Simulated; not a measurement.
Data:

TiSi:
```xyz
2
Lattice="2.8706 0.0000 0.0000 -1.4353 2.4860 0.0000 0.0000 0.0000 4.2090" Properties=species:S:1:pos:R:3 pbc="T T T"
Ti     0.0000     0.0000     0.0000
Si     1.4353     0.8287     2.1045
```

This is the PBE-relaxed structure.

Q: All from PBE in a plane-wave PAW code, unless another level is named. Give the electronic character.

A: metallic (no gap).

Q: What about the density of states at the Fermi level?

A: 0.62 states/eV per atom (mean over ±0.08 eV).

Q: Next, the formation energy from the elements (no fitted shifts)?

A: -0.48 eV/atom.

Space group P-6m2. A made-up cell: these elements were put on the sites of a structure type; neither database checked (COD, Materials Project) lists it. COD files the formula under space group No. 25, so this cell is another polymorph or a model. Whether it is the stable phase at ambient conditions was not checked. Symmetry was held in the PBE relaxation; its stability against distortions is not shown here. No spin polarisation was allowed. The references are the lowest solids computed at this level, not always the standard phases.

Potentials: the later of the program's two PAW sets.
